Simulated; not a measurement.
W2C:
```cif
data_CW2
_chemical_formula_sum 'C1 W2'
_space_group_name_H-M_alt 'P-3m1'
_space_group_IT_number 164
_space_group_name_Hall '-P 3 2"'
_cell_length_a 3.03446
_cell_length_b 3.03446
_cell_length_c 4.64353
_cell_angle_alpha 90.000
_cell_angle_beta 90.000
_cell_angle_gamma 120.000
loop_
_atom_site_label
_atom_site_type_symbol
_atom_site_symmetry_multiplicity
_atom_site_Wyckoff_symbol
_atom_site_fract_x
_atom_site_fract_y
_atom_site_fract_z
_atom_site_occupancy
C1 C 1 a 0.00000 0.00000 0.00000 1
W1 W 2 d 0.33333 0.66667 0.25380 1
```

Relaxed with the unnamed program at the PBEsol level (PAW). Indices refer to the conventional cell of P-3m1, a = 3.034 Å, b = 3.034 Å, c = 4.644 Å, α = 90.00°, β = 90.00°, γ = 120.00°.

### Question
Simulate the powder diffraction pattern (Cu Kα, λ = 1.54184 Å; lines above 1 %) up to 2θ = 90°.

### Answer
Simulated powder pattern, Cu Kα, λ = 1.54184 Å (kinematic, ideal powder, no thermal factors, no anomalous dispersion; the 30 strongest lines at most, above 1 %, up to 2θ = 90°):

```json
[
 {"2θ (°)": "34.12", "d (Å)": "2.628", "I/Imax (%)": "22", "hkl": "(1 0 -1 0)"},
 {"2θ (°)": "38.79", "d (Å)": "2.322", "I/Imax (%)": "22", "hkl": "(0002)"},
 {"2θ (°)": "39.40", "d (Å)": "2.287", "I/Imax (%)": "100", "hkl": "(0 1 -1 1)+(1 0 -1 1)"},
 {"2θ (°)": "52.60", "d (Å)": "1.740", "I/Imax (%)": "16", "hkl": "(1 0 -1 2)+(0 1 -1 2)"},
 {"2θ (°)": "61.08", "d (Å)": "1.517", "I/Imax (%)": "20", "hkl": "(1 1 -2 0)"},
 {"2θ (°)": "70.62", "d (Å)": "1.334", "I/Imax (%)": "19", "hkl": "(0 1 -1 3)+(1 0 -1 3)"},
 {"2θ (°)": "71.85", "d (Å)": "1.314", "I/Imax (%)": "2.7", "hkl": "(2 0 -2 0)"},
 {"2θ (°)": "74.74", "d (Å)": "1.270", "I/Imax (%)": "21", "hkl": "(1 1 -2 2)"},
 {"2θ (°)": "75.14", "d (Å)": "1.264", "I/Imax (%)": "16", "hkl": "(2 0 -2 1)+(0 2 -2 1)"},
 {"2θ (°)": "83.22", "d (Å)": "1.161", "I/Imax (%)": "2.8", "hkl": "(0004)"},
 {"2θ (°)": "84.78", "d (Å)": "1.144", "I/Imax (%)": "4.3", "hkl": "(0 2 -2 2)+(2 0 -2 2)"}
]
```

The cell was relaxed with PBEsol under the symmetry of its start. No spin polarisation was allowed. Spin–orbit coupling is left out wherever it is not named.

Potentials: the later of the program's two PAW sets.
